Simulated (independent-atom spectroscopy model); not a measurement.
**X-ray reflectivity of BaTiO₃ / Be / Si**

Calculated: specular X-ray reflectivity by Parratt recursion with Névot-Croce roughness and Henke factors; no beam divergence or background; θ is the grazing angle of incidence, not 2θ. Photon energy 6930.3 eV; layers from the top.

| layer | density (g/cm³) | thickness (nm) | roughness of its top (nm) |
| --- | --- | --- | --- |
| BaTiO₃ | 5.73 | 3.77 | 0.96 |
| Be | 1.83 | 41.8 | 0.1 |
| Si | 2.33 | substrate | 0.87 |

(θ (°), log₁₀ R): (0.070, -0.03), (0.090, -0.04), (0.110, -0.04), (0.130, -0.05), (0.150, -0.07), (0.170, -0.08), (0.190, -0.10), (0.210, -0.13), (0.230, -0.63), (0.250, -0.18), (0.270, -1.23), (0.290, -0.58), (0.310, -0.61), (0.330, -0.86), (0.350, -1.05), (0.370, -0.95), (0.390, -0.91), (0.410, -1.02), (0.430, -1.20), (0.450, -1.28), (0.470, -1.23), (0.490, -1.22), (0.510, -1.31), (0.530, -1.46), (0.550, -1.55), (0.570, -1.53), (0.590, -1.52), (0.610, -1.58), (0.630, -1.70), (0.650, -1.81), (0.670, -1.84), (0.690, -1.82), (0.710, -1.85), (0.730, -1.94), (0.750, -2.07), (0.770, -2.15), (0.790, -2.15), (0.810, -2.15), (0.830, -2.21), (0.850, -2.33)

The reflectivity stays below one half from 0.27° on. Away from its ends the grid shows 5 minima deeper than 0.02 in log₁₀ R, and log₁₀ R is -2.3 at 0.85°.
